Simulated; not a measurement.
Ag:
```yaml
crystal:
  lattice:
    - [4.62492, 0.00000, 0.00000]
    - [-2.31246, 4.00530, 0.00000]
    - [0.00000, 0.00000, 26.00000]
  atoms:
    - { symbol: Ag, position: [0.33333, 0.66667, 0.50000] }
    - { symbol: Ag, position: [0.66667, 0.33333, 0.50000] }
```
Free-standing layer in the xy plane with vacuum along z and no interaction between images.

Relaxed with PBE.

Tabulate the total density of states from PBE (plane waves, PAW).

States/eV per cell of 2 atoms, means over 0.25 eV bins, energy of the bin centre from the Fermi level.

| E (eV) | total |
|---|---|
| -4.95 | 0.00 |
| -4.70 | 3.50 |
| -4.45 | 5.64 |
| -4.20 | 11.72 |
| -3.95 | 10.13 |
| -3.70 | 7.69 |
| -3.45 | 1.86 |
| -3.20 | 5.29 |
| -2.95 | 14.77 |
| -2.70 | 14.38 |
| -2.45 | 3.75 |
| -2.20 | 2.80 |
| -1.95 | 1.20 |
| -1.70 | 0.77 |
| -1.45 | 0.75 |
| -1.20 | 0.74 |
| -0.95 | 0.75 |
| -0.70 | 0.79 |
| -0.45 | 0.99 |
| -0.20 | 0.42 |
| 0.05 | 0.32 |
| 0.30 | 0.99 |
| 0.55 | 0.75 |
| 0.80 | 0.63 |
| 1.05 | 0.55 |
| 1.30 | 0.50 |
| 1.55 | 0.45 |
| 1.80 | 0.75 |
| 2.05 | 1.27 |
| 2.30 | 1.32 |
| 2.55 | 1.52 |
| 2.80 | 1.10 |
| 3.05 | 1.56 |
| 3.30 | 1.50 |
| 3.55 | 1.53 |
| 3.80 | 1.80 |
| 4.05 | 2.31 |
| 4.30 | 1.43 |
| 4.55 | 1.61 |

Space group P6/mmm (flat honeycomb-type). The layer was typed in or built on a layer type; whether it exists free-standing was not checked. It is flat by the symmetry kept. The PBE relaxation kept the symmetry of its start. At this level the flat layer is dynamically unstable (imaginary phonons). The run is not spin-polarised. Scalar-relativistic: spin–orbit coupling is off unless named, which matters more the heavier the elements.

Potentials: the later of the program's two PAW sets.
